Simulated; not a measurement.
## AcAl2 in the MoSi2-type structure

Method: PBE, scalar-relativistic; no spin polarisation; PAW, 600 eV, 14×14×14 k-mesh, Gaussian smearing of 0.05 eV; PAW files: the program's generated set soft_2.

```
Ac Al
1.0
    -1.80728    1.80728    5.94187
     1.80728   -1.80728    5.94187
     1.80728    1.80728   -5.94187
Ac Al
1 2
Direct
  0.00000 0.00000 0.00000
  0.30064 0.30064 0.00000
  0.69936 0.69936 0.00000
```

The structure was built from a prototype; whether the compound forms in it isn't claimed.

The cell is relaxed to zero pressure at this level.

Path: Γ–X–P–N–Γ–M–S | S0–Γ | X–R | G–M, with Γ = (0.000, 0.000, 0.000), X = (0.000, 0.000, 0.500), P = (0.250, 0.250, 0.250), N = (0.000, 0.500, 0.000), M = (0.500, 0.500, -0.500), S = (0.273, 0.727, -0.273), S0 = (-0.273, 0.273, 0.273), R = (-0.046, 0.046, 0.500), G = (0.500, 0.500, -0.046) in reciprocal vectors of the calculation's cell.

Question: Is it a metal or an insulator, and if it has a gap, where are the band edges on this path?

Answer: A metal: bands cross the Fermi level.

Levels between -6 and 6 eV from the Fermi level at the path's named points:
```tsv
point	below E_F (eV)	above E_F (eV)
Γ	-2.73 -2.16 -0.43	1.11 1.11 2.64 2.98 3.78 4.49 4.49 5.20 5.20 5.78 5.78
X	-3.90 -3.21 -2.76 -2.49 -1.57 -0.64	1.24 2.20 2.81 3.34 4.80 4.81 5.69 5.87
P	-3.81 -3.06 -2.93 -2.93 -0.98	0.41 0.41 0.42 4.74 4.74 4.75 4.88 4.88 5.10
N	-5.75 -5.08 -2.33 -0.46 -0.21	2.37 2.79 3.35 3.63 3.71 3.99 4.56 5.18 5.98
M	-4.91 -0.56 -0.50	1.46 1.71 1.71 3.31 3.31 3.63 4.31 4.59 4.81 4.81 5.74
S and S0	-5.84 -4.91 -2.03 -1.38	0.20 2.34 2.35 3.33 3.76 4.38 4.43 4.51 5.26 5.54
R and G	-3.85 -3.83 -2.45 -2.03 -1.54 -0.60	1.06 1.82 3.08 3.77 4.72 4.73 5.68 5.88
```

The calculation's cell holds 27 valence electrons, an odd number. Without magnetic order each band takes two, so one stays part-filled and the crystal must be a metal.

No spin–orbit coupling, a notable omission for heavy elements.

The PBE single point behind this (3 atoms in its input) took 3.9 min of wall time on 2 threads (processor not recorded). The command was `dft run input.yaml --threads 2 --pin off --max-ram 2662MiB --backend cpu --events-out ev --progress --plain --runs-dir out`. The program was a development build.
